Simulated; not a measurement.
The cell below is in an arbitrary setting: basis, origin, orientation and order of atoms are not standard.

```cif
data_SeZn
_chemical_formula_sum 'Se1 Zn1'
_space_group_name_H-M_alt 'P 1'
_space_group_IT_number 1
_cell_length_a 3.68649
_cell_length_b 3.68649
_cell_length_c 9.03001
_cell_angle_alpha 35.264
_cell_angle_beta 90.000
_cell_angle_gamma 60.000
loop_
_space_group_symop_operation_xyz
  'x, y, z'
loop_
_atom_site_label
_atom_site_type_symbol
_atom_site_fract_x
_atom_site_fract_y
_atom_site_fract_z
_atom_site_occupancy
Se1 Se 0.34344 0.04069 0.48370 1
Zn1 Zn 0.34344 0.04069 0.98370 1
```

Task: Find the space group, the conventional cell and the occupied Wyckoff positions.

Result: Cubic, point group m-3m, Pearson symbol cF8, rock salt structure; the primitive cell holds 2 atoms. Sites, in one of the equivalent choices of origin:

Space group Fm-3m (No. 225); a = 5.2135 Å, b = 5.2135 Å, c = 5.2135 Å, α = 90.00°, β = 90.00°, γ = 90.00°

| atom | site | symmetry | x | y | z |
|---|---|---|---|---|---|
| Zn | 4a | m-3m | 0.0000 | 0.0000 | 0.0000 |
| Se | 4b | m-3m | 0.5000 | 0.5000 | 0.5000 |

The structure was relaxed: LDA, not spin-polarised, no dispersion term. These elements were put into this structure type; it need not be a real phase. (spglib and pymatgen; tolerance 0.01 Å.)
